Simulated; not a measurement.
Candidates compared on computed values. For a tunnel junction or a leaky gate film, the slowest evanescent state at the electrodes' Fermi level sets the resistance.

The reference row is α-quartz SiO2. The Fermi level is put at mid-gap. Of the planes computed for each crystal, the one with the slowest decay is listed. Wanted: the thickness for 8 decades of attenuation, and how many decades a 1.0 nm film gains over the reference.

Where the numbers come from (unnamed code with an older set of its potentials): plane, in the cell as filed, gap, decay constant k, slowest state: r²SCAN, complex band structure, on cells taken as filed or relaxed beforehand.

Whether these are the forms stable at ambient conditions was not checked: CaH2 (Pnma, oP12); BaH2 (Pnma, oP12); Li2H2SO5 (P2₁, mP20). Cells under pressure at the level used (negative: too large): Li2H2SO5 (P2₁, mP20) −4 GPa. Spin–orbit coupling is left out unless named; no shift is given for BaH2 (Pnma, oP12).

Working rules: decades per nm = 2k × 10 Å/ln 10 = 8.686 k; thickness = 8/(decades per nm); extra decades of a 1.0 nm film = 1.0 × (row − reference).

```tsv
crystal	plane, in the cell as filed	gap on the mesh (eV)	k at mid-gap (1/Å)	planes computed	slowest state	decades per nm	thickness (nm)	decades beyond the reference
CaH2 (Pnma, oP12)	(001)	3.51	0.362	3	at Γ	(withheld)	(withheld)	(withheld)
BaH2 (Pnma, oP12)	(100)	3.35	0.387	2	off Γ	(withheld)	(withheld)	(withheld)
Li2H2SO5 (P2₁, mP20)	(001)	6.20	0.550	1	at Γ	(withheld)	(withheld)	(withheld)
α-quartz SiO2, reference	(111)	6.61	0.496	2	at Γ	4.308	1.86	0.0
```

Question: Complete the blanks.

Answer: 
- BaH2 (Pnma, oP12): decades per nm: 8.686 × 0.387 = 3.361; thickness: 8/3.361 = 2.38 nm; decades beyond the reference: 1.0 × (3.361 − 4.308) = −0.9.
- Li2H2SO5 (P2₁, mP20): decades per nm: 8.686 × 0.550 = 4.777; thickness: 8/4.777 = 1.67 nm; decades beyond the reference: 1.0 × (4.777 − 4.308) = 0.5.
- CaH2 (Pnma, oP12): decades per nm: 8.686 × 0.362 = 3.144; thickness: 8/3.144 = 2.54 nm; decades beyond the reference: 1.0 × (3.144 − 4.308) = −1.2.

In order of decades per nm, highest first: Li2H2SO5 (P2₁, mP20) (4.777 ± 0.29), α-quartz SiO2 (4.308 ± 0.26), BaH2 (Pnma, oP12) (3.361 ± 0.20) ≈ CaH2 (Pnma, oP12) (3.144 ± 0.19). The ± follows from allowances picked for this note (decay constant k 6 %), carried to first order and added in quadrature; ≈ joins neighbours closer than their two ± added in quadrature. 1 of the 3 others clearly beat the reference on this figure.

The gaps are the functional's own, as a rule smaller than measured ones, and k shrinks with them; planes not computed could decay more slowly; interface matching and symmetry filtering by the electrodes are not included. Where several phases of a formula are at hand, those over 0.1 eV/atom above the lowest were not drawn (by r²SCAN where it compared them, else by the largest value; a layered or molecular lowest phase counts only with a dispersion term); other phases could lie lower still. Crystals of Pb, Bi, Tl or Hg, those whose gap spin–orbit coupling moves by over 0.3 eV, and those of Te, I or Sb with no such test at hand were not drawn. Rows were sampled with a lean to familiar crystals, related or not, whatever their agreement with measurement; tables with many equal figures were not kept. Limits of the draw: gap over 1 eV, no layered crystals, primitive or conventional cells alone; no unfamiliar magnets, and cubic perovskites only if shown or known to be stable. As a rule kept out of such tables: 4f compounds, open-shell compounds run without a Hubbard term, cells found unstable in the tests at hand, cells close to a higher symmetry, and runs set to a pressure or over 12 % in volume from the crystal's fullest run.
